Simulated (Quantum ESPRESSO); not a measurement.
Si4AlGe2P, input and log of a self-consistent run

A calculation, not a measurement. The program is pw.x of Quantum ESPRESSO 7.5 (plane-wave density functional theory). The cell is made up: 8 atoms on a zincblende/diamond lattice, with randomly drawn elements, strain and displacements, not relaxed. PseudoDojo standard norm-conserving files (v0.5 for PBE, v0.4.1 for LDA and PBEsol) set the functional; there is no spin polarisation, spin-orbit coupling or dispersion term, and the masses in the input are unused placeholders.

Input:

```
&control calculation='scf', pseudo_dir='./dojo.nc.sr.pbe.v0_5.standard.upf', outdir='./o', disk_io='low', tprnfor=.true., tstress=.true. /
&system ibrav=0, nat=8, ntyp=4, nbnd=36, ecutwfc=77.98206166, nosym=.true., tot_charge=0,
 occupations='smearing', smearing='fd', degauss=0.0073498644
/
&electrons conv_thr=7.350e-09, electron_maxstep=60, /
ATOMIC_SPECIES
Al 1.0 Al.upf
Ge 1.0 Ge.upf
P 1.0 P.upf
Si 1.0 Si.upf
CELL_PARAMETERS angstrom
5.8653 -0.0469 0.0292
-0.0469 5.8691 0.0012
0.0292 0.0012 5.7071
ATOMIC_POSITIONS angstrom
Si -0.0119 -0.0133 0.0221
Al -0.0227 2.9205 2.8799
Si 2.9946 -0.0016 2.8432
Ge 2.9275 2.8959 0.0302
Si 1.4399 1.4218 1.3898
Ge 1.4451 4.4044 4.3412
P 4.4254 1.4509 4.3139
Si 4.3123 4.4035 1.4687
K_POINTS automatic
6 6 6 1 1 1
```

The log is shortened where brackets say so; the opening notice, blank lines, dates and the lines on written files are dropped, and the path of the files is cut. It prints rydbergs, bohrs and kilobars, and counts compression as positive stress.

```
     Program PWSCF v.7.5
     Parallel version (MPI & OpenMP), running on       4 processor cores
     Number of MPI processes:                 4
     Threads/MPI process:                     1
     [start-up lines left out]
     bravais-lattice index     =            0
     lattice parameter (alat)  =      11.0843  a.u.
     unit-cell volume          =    1325.6686 (a.u.)^3
     number of atoms/cell      =            8
     number of atomic types    =            4
     number of electrons       =        52.00
     number of Kohn-Sham states=           36
     kinetic-energy cutoff     =      77.9821  Ry
     charge density cutoff     =     311.9282  Ry
     scf convergence threshold =      7.3E-09
     mixing beta               =       0.7000
     number of iterations used =            8  plain     mixing
     Exchange-correlation= PBE
                           (   1   4   3   4   0   0   0)
     [axes and pseudopotential details left out]
   Cartesian axes
     site n.     atom                  positions (alat units)
         1        Si     tau(   1) = (  -0.0020288  -0.0022675   0.0037678  )
         2        Al     tau(   2) = (  -0.0038700   0.4979064   0.4909846  )
         3        Si     tau(   3) = (   0.5105395  -0.0002728   0.4847278  )
         4        Ge     tau(   4) = (   0.4990998   0.4937124   0.0051487  )
         5        Si     tau(   5) = (   0.2454838   0.2423980   0.2369424  )
         6        Ge     tau(   6) = (   0.2463703   0.7508916   0.7401169  )
         7        P      tau(   7) = (   0.7544718   0.2473592   0.7354626  )
         8        Si     tau(   8) = (   0.7351898   0.7507382   0.2503938  )
     number of k points=   108  Fermi-Dirac smearing, width (Ry)=  0.0073
     Number of k-points >= 100: set verbosity='high' to print them.
     Dense  grid:   123375 G-vectors     FFT dimensions: (  64,  64,  64)
     Estimated max dynamical RAM per process >     391.44 MB
     Estimated total dynamical RAM >       1.44 GB
     Initial potential from superposition of free atoms
     starting charge      51.9933, renormalised to      52.0000
     Starting wfcs are   42 randomized atomic wfcs
     total cpu time spent up to now is        8.1 secs
     per-process dynamical memory:   339.4 Mb
     Self-consistent Calculation
     iteration #  1     ecut=    77.98 Ry     beta= 0.70
     Davidson diagonalization with overlap
     ethr =  1.00E-02,  avg # of iterations =  3.1
     Threshold (ethr) on eigenvalues was too large:
     Diagonalizing with lowered threshold
     Davidson diagonalization with overlap
     ethr =  3.25E-04,  avg # of iterations =  6.3
     total cpu time spent up to now is       49.5 secs
     total energy              =    -409.54043147 Ry
     estimated scf accuracy    <       0.18398539 Ry
     iteration #  2     ecut=    77.98 Ry     beta= 0.70
     Davidson diagonalization with overlap
     ethr =  3.54E-04,  avg # of iterations =  2.0
     total cpu time spent up to now is       65.4 secs
     total energy              =    -409.54751913 Ry
     estimated scf accuracy    <       0.04162231 Ry
     iteration #  3     ecut=    77.98 Ry     beta= 0.70
     Davidson diagonalization with overlap
     ethr =  8.00E-05,  avg # of iterations =  3.5
     total cpu time spent up to now is       84.2 secs
     total energy              =    -409.55746407 Ry
     estimated scf accuracy    <       0.02162039 Ry
     iteration #  4     ecut=    77.98 Ry     beta= 0.70
     Davidson diagonalization with overlap
     ethr =  4.16E-05,  avg # of iterations =  3.0
     total cpu time spent up to now is      100.8 secs
     total energy              =    -409.56160776 Ry
     estimated scf accuracy    <       0.00151175 Ry
     iteration #  5     ecut=    77.98 Ry     beta= 0.70
     Davidson diagonalization with overlap
     c_bands:  1 eigenvalues not converged
     ethr =  2.91E-06,  avg # of iterations =  9.5
     total cpu time spent up to now is      125.5 secs
     total energy              =    -409.56197874 Ry
     estimated scf accuracy    <       0.00010212 Ry
     iteration #  6     ecut=    77.98 Ry     beta= 0.70
     Davidson diagonalization with overlap
     ethr =  1.96E-07,  avg # of iterations =  2.4
     total cpu time spent up to now is      141.3 secs
     total energy              =    -409.56200849 Ry
     estimated scf accuracy    <       0.00001101 Ry
     iteration #  7     ecut=    77.98 Ry     beta= 0.70
     Davidson diagonalization with overlap
     ethr =  2.12E-08,  avg # of iterations =  2.1
     total cpu time spent up to now is      157.1 secs
     total energy              =    -409.56201080 Ry
     estimated scf accuracy    <       0.00000049 Ry
     iteration #  8     ecut=    77.98 Ry     beta= 0.70
     Davidson diagonalization with overlap
     ethr =  9.44E-10,  avg # of iterations =  4.0
     total cpu time spent up to now is      177.3 secs
     total energy              =    -409.56201103 Ry
     estimated scf accuracy    <       0.00000012 Ry
     iteration #  9     ecut=    77.98 Ry     beta= 0.70
     Davidson diagonalization with overlap
     ethr =  2.37E-10,  avg # of iterations =  2.0
     total cpu time spent up to now is      192.8 secs
     total energy              =    -409.56201107 Ry
     estimated scf accuracy    <       0.00000002 Ry
     iteration # 10     ecut=    77.98 Ry     beta= 0.70
     Davidson diagonalization with overlap
     ethr =  4.70E-11,  avg # of iterations =  2.0
     total cpu time spent up to now is      208.6 secs
     End of self-consistent calculation
     [lines on levels left out]
!    total energy              =    -409.56201108 Ry
     estimated scf accuracy    <          2.0E-09 Ry
     smearing contrib. (-TS)   =      -0.00177182 Ry
     internal energy E=F+TS    =    -409.56023926 Ry
     The total energy is F=E-TS. E is the sum of the following terms:
     one-electron contribution =    -263.27955330 Ry
     hartree contribution      =     156.66923672 Ry
     xc contribution           =    -105.26950563 Ry
     ewald contribution        =    -197.68041704 Ry
     convergence has been achieved in  10 iterations
     Forces acting on atoms (cartesian axes, Ry/au):
     atom    1 type  4   force =    -0.00785103    0.00334227    0.00579914
     atom    2 type  1   force =     0.00418422    0.00764889   -0.01961316
     atom    3 type  4   force =    -0.02459146    0.00579771    0.00591733
     atom    4 type  2   force =    -0.01059999    0.00187738    0.00829586
     atom    5 type  4   force =     0.00323639   -0.00050007    0.02330786
     atom    6 type  2   force =     0.00266710    0.00758846   -0.02612486
     atom    7 type  3   force =     0.00170313   -0.02392811   -0.00355781
     atom    8 type  4   force =     0.03125164   -0.00182653    0.00597563
     Total force =     0.065804     Total SCF correction =     0.000310
     Computing stress (Cartesian axis) and pressure
          total   stress  (Ry/bohr**3)                   (kbar)     P=      -71.59
  -0.00053122   0.00002147  -0.00004172          -78.15        3.16       -6.14
   0.00002147  -0.00051975   0.00003478            3.16      -76.46        5.12
  -0.00004172   0.00003478  -0.00040897           -6.14        5.12      -60.16
     init_run     :      7.61s CPU      7.93s WALL (       1 calls)
     electrons    :    198.41s CPU    200.51s WALL (       1 calls)
     forces       :      2.69s CPU      2.75s WALL (       1 calls)
     stress       :      9.43s CPU      9.76s WALL (       1 calls)
     [timing details left out]
     PWSCF        :   3m38.43s CPU   3m41.34s WALL
     JOB DONE.
```

In other units: free energy -5572.375 eV for the cell, pressure -7.16 GPa, largest force component 0.804 eV/Å. A rerun of this cell at 1347 eV and a 8 x 8 x 8 mesh moved values by no more than 0.003 eV in energy, 0.02 GPa in stress and 0.006 eV/Å in force.